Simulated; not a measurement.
# Fe: one input, then a changed one

The geometry is COD entry 7204904, unchecked; take it as a test cell. It differs from other determinations.

First run: DFT, PBE, PAW with the program's default frozen-core files, scalar-relativistic.

Command: `dft run input.yaml --threads 1 --pin off --max-ram 3072MiB --backend cpu --events-out ev --progress --plain --runs-dir out` The run took about 25 s on 1 thread of a shared machine.

```yaml
crystal:
  lattice:
    - [-1.443, 1.443, 1.443]
    - [1.443, -1.443, 1.443]
    - [1.443, 1.443, -1.443]
  atoms:
    - { symbol: Fe, position: [0.0, 0.0, 0.0], spin: 3.0 }
magnetization:
  spin_polarized: true
kpoints:
  mp_grid: { grid: [16, 16, 16] }
scf:
  occupations: { method: fermi_dirac, width: 0.05 }
hamiltonian:
  xc: pbe
  pseudopotentials: { kind: paw }
output:
  forces: true
  stress: true
  efg: { contact_densities: true }
  write_density: true
  write_potential: true
  elf: true
  volumetric_format: npy
relax:
  f_tol: 0.005
  max_steps: 80
  cell: {}
```

Result: converged; relaxed volume 11.360 Å³/atom; moment 2.18 μB; 41 SCF iterations in all.

The input is then changed:

```diff
@@ -9,7 +9,8 @@
   spin_polarized: true
 kpoints:
-  mp_grid: { grid: [16, 16, 16] }
+  mp_grid: { grid: [13, 13, 13] }
 scf:
   occupations: { method: fermi_dirac, width: 0.05 }
+  convergence: { dr2_threshold: 0.0001 }
 hamiltonian:
   xc: pbe
@@ -19,11 +20,9 @@
   stress: true
   efg: { contact_densities: true }
-  write_density: true
-  write_potential: true
-  elf: true
-  volumetric_format: npy
 relax:
   f_tol: 0.005
   max_steps: 80
   cell: {}
+basis:
+  ecutrho_ratio: 6
```

(1) Predict the outcome of the changed run.

Results:

(1) It converged; energy at zero smearing -0.7 meV/atom from the first run; relaxed volume 11.306 Å³/atom; moment 2.12 μB; 29 SCF iterations in all.
